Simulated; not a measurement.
An input:

Input:
```yaml
crystal:
  lattice:
    - [3.1999994405, 0.0, 0.0]
    - [-1.5999997202, 2.7712808076, 0.0]
    - [0.0, 0.0, 7.86]
  atoms:
    - { symbol: Hf, position: [0.0, 0.0, 0.0] }
    - { symbol: Sc, position: [0.3333333333, 0.6666666667, 0.333333] }
    - { symbol: Ta, position: [0.6666666667, 0.3333333333, 0.666667] }
    - { symbol: N, position: [0.6666666667, 0.3333333333, 0.166667] }
    - { symbol: N, position: [0.0, 0.0, 0.5] }
    - { symbol: N, position: [0.3333333333, 0.6666666667, 0.833333] }
kpoints:
  mp_grid: { grid: [9, 9, 3] }
basis: { xc_grid: 2 }
hamiltonian:
  xc: pbe
  pseudopotentials: { paw: { folder: ./paw }, kind: paw }
scf:
  occupations: { method: gaussian, width: 0.05 }
relax:
  f_tol: 0.02
  max_steps: 150
  cell: {}
output: { eigenvalues: true }
```

How many symmetry operations and irreducible k-points will the run report?

6 operations, 31 of 243 k-points.

With a cutoff of 420 eV, how many plane waves at Γ?

1371.

It took roughly 60 core-seconds on shared server cores.

Space group P3m1. The start of the workflow was typed in or built on a structure type; neither database checked (COD, Materials Project) lists it. Its standing as an ambient phase is unchecked. The PBE relaxation kept the symmetry of its start; whether a distortion lowers the energy is not shown. The run is not spin-polarised. Spin–orbit coupling is left out wherever it is not named.

Potentials: the earlier of the program's two PAW sets.

The program is a plane-wave DFT code.
